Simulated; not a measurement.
According to the unnamed program at the PBE level (PAW), FeBiO₃ in the trigonal phase (R-3; Bi on 6c, Fe on 3a, Fe on 3b, O on 18f) relaxes to a = 5.646 Å, c = 13.718 Å. Fe on 3a has 6 nearest neighbours from 2.05 Å (octahedral); Fe on 3b has 6 nearest neighbours from 2.03 Å (octahedral). Against the elements it lies at -1.14 eV/atom, with no fitted shifts.

It is gapped at this level: 0.44 eV (indirect). The valence maximum lies at L and the conduction minimum at T. The electron mass is 1.7, 1.7, 1.9 mₑ (principal values). The hole mass is 0.31, 0.93, 1.7 mₑ (principal values). The magnetic state found is antiferromagnetic.

The start of the workflow was typed in or built on a structure type; neither database checked (COD, Materials Project) lists it. It is not the phase usual at ambient conditions (space group No. 161). The PBE relaxation kept the symmetry of its start, as lowered by the spin order; its stability against distortions is not shown here. Magnetic state: antiferromagnetic, chosen from 3 collinear starts compared on coarse meshes (ties went to the first, and starts can fall back to one state), not a proven ground state. The volume moved by 16 % from the start of the relaxation. No Hubbard U is applied. The references are the lowest solids computed at this level, not always the standard phases (solids in place of the gases). Scalar-relativistic: spin–orbit coupling is off unless named, which matters more the heavier the elements.

Potentials: the earlier of the program's two PAW sets.
